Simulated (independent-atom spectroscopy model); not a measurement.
Calculated: angle-resolved photoelectron peak ratio of a uniform film on a substrate, with effective attenuation lengths from TPP-2M inelastic mean free paths (nominal band gaps) corrected for elastic scattering by the single-scattering albedo, Dirac-Hartree-Slater cross sections, magic-angle geometry in the dipole approximation. Angles are from the surface normal. Film Ni (8.78 g/cm³) on SiC (3.21 g/cm³), photon energy 9251.7 eV, peaks Ni 1s (film) and Si 1s (substrate).

Attenuation lengths: 1.12 nm for the film peak in the film, 7.15 nm for the substrate peak in the film and 11.2 nm in the substrate.

Question: The model is R = R∞·[1 − exp(−d/(L_f cos θ))]/exp(−d/(L_s cos θ)), with L_f and L_s the lengths of the film and substrate peaks in the film, and R∞ = 2.260 the ratio of the two bulk signals. How thick is the film?

```
emission angle (°)  film/substrate ratio
                 0                  2.32
                10                  2.35
                20                  2.42
                30                  2.55
                40                  2.75
                45                  2.89
                50                  3.07
                55                  3.29
```

Answer: d = 1.8 nm. At normal emission 1 − exp(−d/L_f) = 0.799 and exp(−d/L_s) = 0.777, which gives R ≈ 2.32.
